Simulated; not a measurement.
Cu₃Au (Cu3Au type)

```
Cu3Au
1.0
    3.73478     0.00000     0.00000
    0.00000     3.73478     0.00000
    0.00000     0.00000     3.73478
Cu Au
3 1
Cartesian
  0.00000   1.86739   1.86739
  1.86739   0.00000   1.86739
  1.86739   1.86739   0.00000
  0.00000   0.00000   0.00000
```

E(V) scan at fixed shape, V₀ the volume above. Symmetry pins the atoms to their sites.

Level of theory: r2SCAN (plane waves to 500 eV, PAW, scalar-relativistic). k mesh 13×13×13 (Γ-centred), Fermi-Dirac smearing 0.05 eV. The energy includes the smearing's −TS. Compression counts positive. Cu3Au is run without spin polarisation. Cu3Au was relaxed with its symmetry unable to fall. Spin-orbit coupling is left out, though Au is heavy. ΔE is measured from the relaxed starting cell. The last digit holds for this mesh only.

```
V (Å³/atom)  ΔE (meV/atom)
-----------  -------------
11.721                81.1
11.938                54.2
12.155                33.4
12.373            withheld
12.590                 7.8
12.807                 1.9
13.024                 0.0
13.241                 1.8
13.458                 6.8
13.675                14.7
13.892                25.3
14.109                38.3
14.326                53.4
```

### Question
Fit a third-order Birch-Murnaghan form (E₀, V₀, B₀, B₀′ free) to the given rows and predict ΔE at V = 12.373.

### Answer
Least squares on the 12 given rows: ΔE = E₀ + (9V₀B₀/16)·y²·[2 + (B₀′ − 4)y], y = (V₀/V)^(2/3) − 1, with V₀ = 13.024 Å³/atom, B₀ = 160.1 GPa (160.2 GPa = 1 eV/Å³; the term in eV is multiplied by 1000), B₀′ = 5.24, E₀ = 0.02 meV/atom; root-mean-square residual 0.03 meV/atom. At 12.373 the fit gives 18.1 meV/atom; the calculation gives 18.1 meV/atom, the same to the digits shown. For the pressure the fit gives 9.4 GPa against the computed 9.4 GPa.

(A scan under strain: stresses follow from slopes of the energy per volume, elastic moduli from its curvatures.)
